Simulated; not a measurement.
Polymorphs of BeS, each relaxed with PBEsol (plane waves, PAW):

A: rock salt (Fm-3m), a = b = c = 4.590 Å, α = β = γ = 90.00°

B: CsCl type (Pm-3m), a = b = c = 2.8947 Å, α = β = γ = 90.00°

C: wurtzite (P6_3mc), a = 3.412 Å, b = 3.412 Å, c = 5.624 Å, α = 90.00°, β = 90.00°, γ = 120.00°

D: P6_422, a = 3.423 Å, b = 3.423 Å, c = 7.746 Å, α = 90.00°, β = 90.00°, γ = 120.00°

E: NiAs type (P6_3/mmc), a = b = 3.2710 Å, c = 5.2065 Å, α = β = 90.00°, γ = 120.00°

### Question
Order them by energy per atom at 0 K (lowest first) at the level PBEsol.

### Answer
C (+0 meV/atom), D (+285 meV/atom), E (+446 meV/atom), A (+488 meV/atom), B (+1413 meV/atom)

### Question
Give each one's gap.

### Answer
A 0.94 eV; B no gap; C 3.44 eV; D 2.48 eV; E 1.39 eV.

Constructed cells (a structure type filled with these elements, in neither database checked): B. Typed or built starts, not in the databases checked: A; C; D; E. Unstable at this level: A; B; E. All cells were relaxed under the symmetry of their starts (and spin orders); stability against distortions was not tested throughout.

Energies hold the estimated change up to a 700 eV cutoff; steps of a few meV lie near the error of the meshes.

Potentials: the earlier of the program's two PAW sets. The files were generated under PBE; for other functionals the program regenerates the frozen cores, and for LDA and PBEsol the local potential too.
